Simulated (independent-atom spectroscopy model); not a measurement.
**SnSe₂O₆: ion backscattering**

Material: SnSe₂O₆, density 4.597 g/cm³ (from a DFT-relaxed cell). Simulated ion backscattering from a thin film (Rutherford cross sections with L'Ecuyer screening, mean atomic weights, no energy loss or resonances); ideal resolution, and atoms about as light as the ion give no peak.

Conditions: 2 MeV ⁴He ions, scattering angle 160°.

```
energy (keV)  assignment  relative intensity  kinematic factor  cross section (b/sr)
         742           O                13.7            0.3708                0.0780
        1643          Se                92.6            0.8214                  1.58
        1755          Sn               100.0            0.8773                  3.40
```

Problem. How do the shares of the listed intensity compare with the atomic fractions?

Solution. Sn: 48.5 % of the intensity, 11.1 % of the atoms; Se: 44.9 % of the intensity, 22.2 % of the atoms; O: 6.7 % of the intensity, 66.7 % of the atoms. The Rutherford cross section grows roughly as Z².
